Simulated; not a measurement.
A starting guess for Na2S:

```xyz
3
Lattice="0.0000 3.2735 3.2735 3.2735 0.0000 3.2735 3.2735 3.2735 0.0000" Properties=species:S:1:pos:R:3 pbc="T T T"
Na     1.6367     1.6367     1.6367
Na     4.9102     4.9102     4.9102
S      0.0000     0.0000     0.0000
```

Question: What pressure does the unnamed program at the PBE level (PAW) find here?

Answer: 0.3 GPa.

Question: Cell and atoms are relaxed under the start's symmetry. What changes?

Answer: The volume grows by 1.0 % and the energy changes by 0 meV/atom; space group Fm-3m. Structure at the end of this first relaxation, on a coarse k-mesh:
```xyz
3
Lattice="0.0000 3.2840 3.2840 3.2840 0.0000 3.2840 3.2840 3.2840 0.0000" Properties=species:S:1:pos:R:3 pbc="T T T"
Na     1.6420     1.6420     1.6420
Na     4.9260     4.9260     4.9260
S      0.0000     0.0000     0.0000
```

The cell was relaxed with PBE under the symmetry of its start.

Potentials: the later of the program's two PAW sets.
